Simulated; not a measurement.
Crystals of one space group, with the same sites and like axis ratios (P6_3/mmc), relaxed and computed with an electronic-structure code at the PBE level (PAW).

```tsv
crystal	a (Å)	V (Å³/atom)	ΔH_f (eV/atom)	B₀ by P(V) fit (GPa)	spin order and moments (μB)
V2Si	4.259	13.07	-0.36	188	moments vanished
Nb2Si	4.582	16.35	-0.35	182	not spin-polarised
SiMo2	4.461	14.69	-0.07	228	not spin-polarised
Ta2Si	4.578	16.37	-0.21	195	not spin-polarised
SiW2	4.471	14.95	0.24	249	not spin-polarised
```

Constructed cells (a structure type filled with these elements, in neither database checked): V2Si, P6_3/mmc (Si on 2c, V on 2a, V on 2d); Nb2Si, P6_3/mmc (Si on 2c, Nb on 2a, Nb on 2d); SiMo2, P6_3/mmc (Si on 2c, Mo on 2a, Mo on 2d); Ta2Si, P6_3/mmc (Si on 2c, Ta on 2a, Ta on 2d); SiW2, P6_3/mmc (Si on 2c, W on 2a, W on 2d). Began spin-polarised and lost the moments: V2Si, P6_3/mmc (Si on 2c, V on 2a, V on 2d). All cells were relaxed under the symmetry of their starts (and spin orders); stability against distortions was not tested throughout. Rows with no word on spin ran without spin polarisation. Spin–orbit coupling is left out wherever it is not named.

Potentials: the later of the program's two PAW sets.

Formation energies count from the lowest solids of the elements computed at the same level, not from gases.
